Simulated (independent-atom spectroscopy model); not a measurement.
Calculated for a thin film: kinematic factor at the mean atomic weight, Rutherford cross section in the laboratory frame with L'Ecuyer screening, area = atoms × cross section. Energy loss, isotope splitting and nuclear resonances are left out, resolution is ideal, and atoms about as light as the ion give no peak. Conditions: 2 MeV ⁴He ions, scattering angle 150°.

Problem. Which composition gives this spectrum?

```
energy (keV)  relative intensity
         169                0.20
        1861               100.0
```

In this model the signal per atom, relative to the largest, is 0.000664 for the peak at 169, 1.00 for the peak at 1861.

A. Li₂Pb
B. LiPb₃
C. Li₃Pb
D. LiPb

Solution. C. Assignments: 169 Li, 1861 Pb. Intensity over signal per atom gives Li 0.20/0.000664 ≈ 300, Pb 100.0/1.00 ≈ 100, in the ratio 3 : 1.
